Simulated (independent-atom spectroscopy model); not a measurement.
# X-ray reflectivity of Au / InP

Calculated: specular X-ray reflectivity by Parratt recursion with Névot-Croce roughness and Henke factors; no beam divergence or background; θ is the grazing angle of incidence, not 2θ. Photon energy 8047.8 eV; layers from the top.

```
layer  density (g/cm³)  thickness (nm)  roughness of its top (nm)
   Au            17.38            23.5                        0.4
  InP             4.81       substrate                        0.2
```

```csv
θ (°),log₁₀ R
0.09,-0.02
0.13,-0.02
0.17,-0.03
0.21,-0.04
0.25,-0.05
0.29,-0.06
0.33,-0.07
0.37,-0.09
0.41,-0.11
0.45,-0.15
0.49,-0.21
0.53,-0.41
0.57,-0.75
0.61,-0.91
0.65,-1.41
0.69,-1.21
0.73,-1.41
0.77,-2.01
0.81,-1.70
0.85,-1.64
0.89,-2.10
0.93,-2.49
0.97,-2.01
1.01,-2.02
1.05,-2.53
1.09,-2.92
1.13,-2.35
1.17,-2.31
1.21,-2.75
1.25,-3.45
1.29,-2.73
1.33,-2.57
1.37,-2.86
1.41,-3.82
1.45,-3.21
1.49,-2.84
1.53,-2.96
1.57,-3.65
1.61,-3.89
1.65,-3.18
1.69,-3.10
1.73,-3.49
1.77,-4.87
1.81,-3.64
1.85,-3.32
1.89,-3.47
1.93,-4.26
1.97,-4.42
2.01,-3.64
2.05,-3.56
```

The reflectivity stays below one half from 0.53° on. Away from its ends the grid shows 9 minima deeper than 0.02 in log₁₀ R, and log₁₀ R is -3.6 at 2.05°.
